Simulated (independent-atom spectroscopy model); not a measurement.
X-ray reflectivity of GaAs / InP

Simulated: specular X-ray reflectivity by Parratt recursion with Névot-Croce roughness and Henke factors; no beam divergence or background; θ is the grazing angle of incidence, not 2θ. Photon energy 8047.8 eV; layers from the top.

| layer | density (g/cm³) | thickness (nm) | roughness of its top (nm) |
| --- | --- | --- | --- |
| GaAs | 4.57 | 8.91 | 0.95 |
| InP | 4.81 | substrate | 0.82 |

(θ (°), log₁₀ R): (0.100, -0.01), (0.150, -0.02), (0.200, -0.03), (0.250, -0.06), (0.300, -0.32), (0.350, -1.22), (0.400, -1.74), (0.450, -2.00), (0.500, -2.17), (0.550, -2.34), (0.600, -2.52), (0.650, -2.74), (0.700, -2.99), (0.750, -3.25), (0.800, -3.51), (0.850, -3.71), (0.900, -3.84), (0.950, -3.93), (1.000, -4.03), (1.050, -4.15), (1.100, -4.32), (1.150, -4.53), (1.200, -4.77), (1.250, -5.04), (1.300, -5.27), (1.350, -5.43), (1.400, -5.52), (1.450, -5.60), (1.500, -5.70), (1.550, -5.84), (1.600, -6.03), (1.650, -6.28), (1.700, -6.57), (1.750, -6.89), (1.800, -7.16), (1.850, -7.30), (1.900, -7.36), (1.950, -7.42), (2.000, -7.52), (2.050, -7.69), (2.100, -7.93), (2.150, -8.23), (2.200, -8.61)

The reflectivity stays below one half from 0.3° on. Away from its ends the grid shows no minima deeper than 0.02 in log₁₀ R, and log₁₀ R is -8.6 at 2.2°.
